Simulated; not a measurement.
# Electric field gradients in SiP2O7

The cell is a structure deposited in the COD whose atoms were relaxed with PBE, the cell held.

Space group P2_1/c (No. 14); a = 4.3042, b = 7.1505, c = 6.2987 Å, β = 103.80°.

```csv
site,Wyckoff,site symmetry,x,y,z
Si,2b,-1,0.5000,0.5000,0.5000
P,4e,1,0.8865,0.6120,0.1837
O7,4e,1,0.6455,0.4877,0.2601
O11,4e,1,0.7370,0.7946,0.0906
O15,4e,1,0.1899,0.6460,0.3628
O19,2c,-1,0.0000,0.5000,0.0000
```

One atom of each set is listed.

Computed with an electronic-structure code: DFT, r2SCAN, plane waves and PAW, scalar-relativistic, 500 eV cutoff, Γ-centred 6×3×4 k-points, Fermi–Dirac smearing 0.02 eV.

Conventions: |V_zz| ≥ |V_yy| ≥ |V_xx|, η = (V_xx − V_yy)/V_zz, C_Q = eQV_zz/h.

¹⁷O: I = 5/2, Q = -25.58 mb. Nuclear quadrupole moments: year-2017 set (Pyykkö).

```json
{"site": "Si", "atoms": "2", "first shell": "6 O at 1.75–1.80 Å", "V_xx, V_yy, V_zz (10²¹ V/m²)": "-1.07, -1.99, 3.06", "η": "0.30", "C_Q (MHz)": "–"}
{"site": "P", "atoms": "4", "first shell": "4 O at 1.51–1.58 Å", "V_xx, V_yy, V_zz (10²¹ V/m²)": "-1.92, -3.06, 4.98", "η": "0.23", "C_Q (MHz)": "–"}
{"site": "O7", "atoms": "4", "first shell": "1 P at 1.53 Å, 1 Si at 1.77 Å, angle 130°", "V_xx, V_yy, V_zz (10²¹ V/m²)": "-3.36, -8.91, 12.27", "η": "0.45", "C_Q (MHz)": "-7.59"}
{"site": "O11", "atoms": "4", "first shell": "1 P at 1.51 Å, 1 Si at 1.80 Å, angle 170°", "V_xx, V_yy, V_zz (10²¹ V/m²)": "-5.99, -7.99, 13.98", "η": "0.14", "C_Q (MHz)": "-8.65"}
{"site": "O15", "atoms": "4", "first shell": "1 P at 1.53 Å, 1 Si at 1.75 Å, angle 133°", "V_xx, V_yy, V_zz (10²¹ V/m²)": "-4.15, -8.44, 12.58", "η": "0.34", "C_Q (MHz)": "-7.78"}
{"site": "O19", "atoms": "2", "first shell": "2 P at 1.58 Å, angle 180°", "V_xx, V_yy, V_zz (10²¹ V/m²)": "-8.23, -8.96, 17.18", "η": "0.04", "C_Q (MHz)": "-10.6"}
```

At O11 and O19 V_zz points along the line of its two bonds (within 3°) in each case.

Si, P have no stable isotope with a ground-state quadrupole moment in the table, so no C_Q is given.

The largest force is 0.5 eV/Å, so the atoms aren't at the calculated equilibrium and relaxing them would move these values.

Cost: the run behind this (20 atoms in its input) took 46 s of wall time on one thread of Intel Xeon 6975P-C (Granite Rapids). Launch command: `dft run input.yaml --threads 1 --pin off --max-ram 3072MiB --backend cpu --events-out ev --progress --plain --runs-dir out`. The host was shared with other jobs. The program was a development build.
